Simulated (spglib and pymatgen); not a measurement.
**Sr(ZnSb)₂: one structure**

This cell was written in a non-standard basis with a shifted origin.

```
Sr(ZnSb)2
1.0
   -5.49569    -4.61624     5.36281
   -0.45989     0.16902     8.94605
    0.83387     3.82373     2.24715
Sb Sr Zn
2 1 2
Direct
  0.03022   0.62679   0.02001
  0.69689   0.50418   0.47595
  0.36355   0.56548   0.74798
  0.69689   0.86600   0.11413
  0.03022   0.26497   0.38183
```

Q: Find the space group, the conventional cell and the occupied Wyckoff positions.

A: Trigonal, point group -3m, Pearson symbol hP5; the primitive cell holds 5 atoms. Sites, in one of the equivalent choices of origin:

Space group P-3m1 (No. 164); a = b = 4.513 Å, c = 7.740 Å, α = β = 90.00°, γ = 120.00°

```csv
atom,site,symmetry,x,y,z
Sr,1a,-3m.,0.0000,0.0000,0.0000
Zn,2d,3m.,0.6667,0.3333,0.3662
Sb,2d,3m.,0.3333,0.6667,0.2720
```

Coordinates from mp-7431 of the Materials Project (computed, not measured). Analysis: spglib and pymatgen, 0.01 Å.
